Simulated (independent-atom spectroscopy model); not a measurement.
Simulated: specular X-ray reflectivity by Parratt recursion with Névot-Croce roughness and Henke factors; no beam divergence or background; θ is the grazing angle of incidence, not 2θ. Photon energy 8047.8 eV (λ = 1.5406 Å).

Question: A film of Cr lies on SrTiO₃ (density 5.12 g/cm³, roughness 0.83 nm). What thickness, density and surface roughness give this curve?

(θ (°), log₁₀ R): (0.100, -0.03), (0.150, -0.04), (0.200, -0.06), (0.250, -0.08), (0.300, -0.13), (0.350, -0.26), (0.400, -0.68), (0.450, -1.33), (0.500, -1.35), (0.550, -1.56), (0.600, -1.99), (0.650, -2.15), (0.700, -2.10), (0.750, -2.22), (0.800, -2.53), (0.850, -2.72), (0.900, -2.67), (0.950, -2.69), (1.000, -2.86), (1.050, -3.09), (1.100, -3.14), (1.150, -3.11), (1.200, -3.17), (1.250, -3.32), (1.300, -3.47), (1.350, -3.49), (1.400, -3.48), (1.450, -3.55), (1.500, -3.68), (1.550, -3.77), (1.600, -3.79), (1.650, -3.81), (1.700, -3.87), (1.750, -3.96), (1.800, -4.03), (1.850, -4.05), (1.900, -4.08), (1.950, -4.14), (2.000, -4.21), (2.050, -4.26)

Answer: The curve was made with thickness 17.7 nm, density 6.95 g/cm³ and roughness 0.14 nm. In a fit the fringe spacing fixes the thickness, the fringe contrast, and the critical angle where the film's is the higher one, the density, and the decay at high angle the roughness. Three successive clear minima on this grid, from 0.65° to 1.1°, give λ/(2Δsin θ) ≈ 20 nm without a refraction correction.
